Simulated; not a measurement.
The cell whose phonons are given is a generated cell of CeO2: the first start was made by placing the elements on the sites of a structure type, and the end was not matched to a known phase here, so it may be hypothetical. Known forms of CeO2 include space group No. 225.

Phonons of a relaxed structure of CeO2 by density-functional perturbation theory (low response-accuracy setting, no LO–TO term) at the zone centre. Calculation: r2SCAN (plane waves to 500 eV, PAW, scalar-relativistic). Γ-centred k-mesh 16×16×16, Fermi–Dirac smearing 0.05 eV. The values are rounded to 5 cm⁻¹; this cell has no band gap at this level, unlike the known insulating form of CeO2, and in metals and narrow-gap cells they move by 10 % and more with mesh and smearing.

```yaml
crystal:
  lattice:
    - [-1.66030, 1.66030, 3.33026]
    - [1.66030, -1.66030, 3.33026]
    - [1.66030, 1.66030, -3.33026]
  atoms:
    - { symbol: Ce, position: [0.00000, 0.00000, 0.00000] }
    - { symbol: O, position: [0.33420, 0.33420, 0.00000] }
    - { symbol: O, position: [0.66580, 0.66580, 0.00000] }
```

Space group I4/mmm (No. 139).

```json
[
 {"q": "Γ", "wavenumbers (cm⁻¹; i marks imaginary)": "0 (×3), 120 (×2), 220, 245 (×2), 625"}
]
```

No instability shows at these points (nothing beyond 15i cm⁻¹, the threshold used here). Other wavevectors were not sampled, so this does not prove stability.

No spin polarisation in the result. The d or f electrons are treated with no Hubbard U. The 4f state was not searched, so a lower electronic state may exist.
